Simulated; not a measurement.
MoP (WC type, space group P-6m2)

```yaml
crystal:
  lattice:
    - [3.19089, 0.00000, 0.00000]
    - [-1.59545, 2.76339, 0.00000]
    - [0.00000, 0.00000, 3.15703]
  atoms:
    - { symbol: Mo, position: [0.00000, 0.00000, 0.00000] }
    - { symbol: P, position: [0.66667, 0.33333, 0.50000] }
```

A phonon eigenvector at Γ is frozen into this cell: atom i moves by Q times the vector below, so Q is the largest atomic displacement, in Å. The cell is held.

```
atom      x      y       z
----  -----  -----  ------
Mo1   0.000  0.000  -0.323
P2    0.000  0.000   1.000
```

The numbers are results of LDA (plane waves to 420 eV, PAW, scalar-relativistic), not measurements. k mesh 17×17×15 (Γ-centred), Fermi-Dirac smearing 0.05 eV. Energies are smeared free energies. With partly filled bands, energies and forces of such displacements shift with the k mesh and the smearing. MoP is run without spin polarisation. MoP was relaxed with its symmetry unable to fall. ΔE is measured from the undisplaced structure.

The scan covers Q from -0.100 to 0.100 Å in 13 points.

Is the energy the same for equal positive and negative displacements?

Even: the same for both signs.

Which space group does the distorted structure have?

P3m1 (No. 156), lowered from P-6m2.

What is the energy change at Q = 0.100 Å?

128 meV/cell.

What harmonic wavenumber does the curvature at Q = 0 give?

415 cm⁻¹.

(For displaced atoms, the force is minus the slope of the energy, and its curvature is a force constant, which sets phonon frequencies.)
